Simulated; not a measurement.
Computed properties of In3Ru

In₃Ru:
```yaml
crystal:
  lattice:
    - [6.98272, 0.00000, 0.00000]
    - [0.00000, 6.98272, 0.00000]
    - [0.00000, 0.00000, 7.23551]
  atoms:
    - { symbol: In, position: [0.15627, 0.15627, 0.26265] }
    - { symbol: In, position: [0.84373, 0.84373, 0.73735] }
    - { symbol: In, position: [0.34373, 0.65627, 0.76265] }
    - { symbol: In, position: [0.65627, 0.34373, 0.23735] }
    - { symbol: In, position: [0.84373, 0.84373, 0.26265] }
    - { symbol: In, position: [0.15627, 0.15627, 0.73735] }
    - { symbol: In, position: [0.65627, 0.34373, 0.76265] }
    - { symbol: In, position: [0.34373, 0.65627, 0.23735] }
    - { symbol: In, position: [0.50000, 0.00000, 0.00000] }
    - { symbol: In, position: [0.50000, 0.00000, 0.50000] }
    - { symbol: In, position: [0.00000, 0.50000, 0.50000] }
    - { symbol: In, position: [0.00000, 0.50000, 0.00000] }
    - { symbol: Ru, position: [0.65391, 0.65391, 0.00000] }
    - { symbol: Ru, position: [0.34609, 0.34609, 0.00000] }
    - { symbol: Ru, position: [0.84609, 0.15391, 0.50000] }
    - { symbol: Ru, position: [0.15391, 0.84609, 0.50000] }
```

Space group P4_2/mnm (No. 136); conventional cell a = b = 6.983 Å, c = 7.236 Å, α = β = γ = 90.00°.

Method: the unnamed program at the PBEsol level (PAW). Geometry: relaxed at this level of theory. Other levels are named where they apply.

Cell and energy:

```yaml
volume_per_atom: 22.05 Å³
density: 8.39 g/cm³
Formation energy from the elements (no fitted shifts): -0.15 eV/atom
```

Electronic structure:

```yaml
band_gap: 0.18 eV (indirect)
valence_band_maximum: on the A–Z line, 11 % of the way from A
conduction_band_minimum: on the Γ–Z line, 78 % of the way from Γ (2 equivalent valleys)
smallest_direct_gap_on_the_standard_path: 0.59 eV
electron_effective_mass: 0.50, 0.75, 0.75 mₑ (principal values)
hole_effective_mass: 0.20, 0.23, 1.1 mₑ (principal values)
```

Mechanics:

```yaml
Bulk modulus (Birch–Murnaghan fit): 95.4 GPa
Pressure derivative B′: 4.8
```

The workflow started from a Materials Project entry (that database holds measured and hypothetical structures alike); the Crystallography Open Database copy checked does not list it. Its standing as an ambient phase is unchecked. The cell was relaxed with PBEsol under the symmetry of its start; whether a distortion lowers the energy is not shown. The run is not spin-polarised. The references are the lowest solids computed at this level, not always the standard phases. Spin–orbit coupling is left out wherever it is not named.

Potentials: the later of the program's two PAW sets.
